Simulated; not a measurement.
NaI:
```xyz
2
Lattice="0.0000 3.2302 3.2302 3.2302 0.0000 3.2302 3.2302 3.2302 0.0000" Properties=species:S:1:pos:R:3 pbc="T T T"
Na     0.0000     0.0000     0.0000
I      3.2302     3.2302     3.2302
```

Relaxed with r²SCAN.

Question: Give charges and volumes of the independent atoms from Bader basins, r²SCAN in a plane-wave PAW code.

Answer: 

| atom | Bader charge (e) | Bader volume (Å³) |
|---|---|---|
| Na1 | +0.87 | 10.4 |
| I2 | -0.87 | 57.0 |

Space group Fm-3m (rock salt). The cell was relaxed with r²SCAN under the symmetry of its start. Scalar-relativistic: spin–orbit coupling is off unless named, which matters more the heavier the elements.

Potentials: the later of the program's two PAW sets.
